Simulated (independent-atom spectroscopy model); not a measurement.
# Angle-resolved photoemission from 4.8 nm Bi₂Se₃ on Si

Simulated: angle-resolved photoelectron peak ratio of a uniform film on a substrate, with effective attenuation lengths from TPP-2M inelastic mean free paths (nominal band gaps) corrected for elastic scattering by the single-scattering albedo, Dirac-Hartree-Slater cross sections, magic-angle geometry in the dipole approximation. Angles are from the surface normal. Film Bi₂Se₃ (6.25 g/cm³) on Si (2.33 g/cm³), photon energy 1253.6 eV, peaks Bi 4f7/2 (film) and Si 2s (substrate).

Attenuation lengths: 1.99 nm for the film peak in the film, 2.00 nm for the substrate peak in the film and 2.33 nm in the substrate.

The ratio is R = R∞·[1 − exp(−d/(L_f cos θ))]/exp(−d/(L_s cos θ)), with L_f and L_s the first two lengths and R∞ = 3.149 the ratio of the bulk signals, which holds the third.

```tsv
emission angle (°)	film/substrate ratio
0	31.5
10	32.9
20	37.3
30	47.1
40	69.0
45	90.5
50	128
55	203
```
